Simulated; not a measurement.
## Relaxing AlReSi

These are results of DFT PBE, scalar-relativistic, plane waves, PAW, not measurements. Run with 420 eV cutoff, 12×12×6 k-mesh, Gaussian smearing of 0.02 eV, no spin polarisation.

What was changed: strain along c alone, the other axes held, atoms relaxed: -4.5 %.

Spin–orbit coupling is left out, which can shift energies with elements as heavy as these.

Input:

```yaml
crystal:
  lattice:
    - [3.1938029519, 0.0, 0.0]
    - [0.0, 3.1938029519, 0.0]
    - [0.0, 0.0, 7.7142869677]
  atoms:
    - { symbol: Al, position: [0.5, 0.5, 0.1672224848] }
    - { symbol: Al, position: [0.0, 0.0, 0.6672224848] }
    - { symbol: Si, position: [0.0, 0.0, 0.3380659502] }
    - { symbol: Si, position: [0.5, 0.5, 0.8380659502] }
    - { symbol: Re, position: [0.5, 0.5, 0.4947115751] }
    - { symbol: Re, position: [0.0, 0.0, 0.9947115751] }
basis:
  ecutwfc: 420
kpoints:
  mp_grid: { grid: [12, 12, 6] }
hamiltonian:
  xc: pbe
scf:
  occupations: { method: gaussian, width: 0.02 }
output:
  forces: true
  stress: true
  eigenvalues: true
relax:
  adjacent_minimum: "off"
  f_tol: 0.008
  max_steps: 40
```

F is the free energy.

Steps:

```csv
step,F − F(1) (eV),largest force component (eV/Å)
1,0.0000,0.206
2,-0.0032,0.009
3,-0.0032,0.009
4,-0.0032,0.000
```

Relaxed structure:

```
CELL_PARAMETERS angstrom
3.19380 0.00000 0.00000
0.00000 3.19380 0.00000
0.00000 0.00000 7.71429
ATOMIC_POSITIONS crystal
Al 0.50000 0.50000 0.16730
Al 0.00000 0.00000 0.66730
Si 0.00000 0.00000 0.33699
Si 0.50000 0.50000 0.83699
Re 0.50000 0.50000 0.49571
Re 0.00000 0.00000 0.99571
```

The structure is tetragonal, space group I4mm (No. 107). Conventional cell: a = 3.194 Å, b = 3.194 Å, c = 7.714 Å, α = 90.00°, β = 90.00°, γ = 90.00°. Al (site symmetry 4mm) is surrounded by 5 Re at 2.53 to 2.62 Å and 5 Si at 2.55 to 2.61 Å. Around Si (site symmetry 4mm) lie 5 Al at 2.55 to 2.61 Å and 5 Re at 2.57 to 2.63 Å. Re (site symmetry 4mm) is surrounded by 5 Al at 2.53 to 2.62 Å and 5 Si at 2.57 to 2.63 Å.

The run converged. The run took of the order of 50 core-seconds.